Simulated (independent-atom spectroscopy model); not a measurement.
Simulated: specular X-ray reflectivity by Parratt recursion with Névot-Croce roughness and Henke factors; no beam divergence or background; θ is the grazing angle of incidence, not 2θ. Photon energy 8047.8 eV (λ = 1.5406 Å).

Q: A film of IrO₂ lies on SiO₂ (density 2.2 g/cm³, roughness 0.29 nm). What thickness, density and surface roughness give this curve?

(θ (°), log₁₀ R): (0.100, -0.02), (0.150, -0.03), (0.200, -0.04), (0.250, -0.05), (0.300, -0.08), (0.350, -0.12), (0.400, -0.19), (0.450, -0.37), (0.500, -0.83), (0.550, -1.94), (0.600, -1.92), (0.650, -1.54), (0.700, -1.59), (0.750, -1.88), (0.800, -2.49), (0.850, -4.85), (0.900, -2.92), (0.950, -2.53), (1.000, -2.49), (1.050, -2.64), (1.100, -3.00), (1.150, -3.65), (1.200, -4.00), (1.250, -3.49), (1.300, -3.28), (1.350, -3.27), (1.400, -3.42), (1.450, -3.69), (1.500, -4.03), (1.550, -4.14), (1.600, -4.00), (1.650, -3.90), (1.700, -3.91), (1.750, -4.01), (1.800, -4.18), (1.850, -4.34), (1.900, -4.42), (1.950, -4.41), (2.000, -4.40), (2.050, -4.42)

A: The curve was made with thickness 12 nm, density 11.22 g/cm³ and roughness 0.88 nm. In a fit the fringe spacing fixes the thickness, the fringe contrast, and the critical angle where the film's is the higher one, the density, and the decay at high angle the roughness. Three successive clear minima on this grid, from 1.2° to 1.9°, give λ/(2Δsin θ) ≈ 13 nm without a refraction correction.
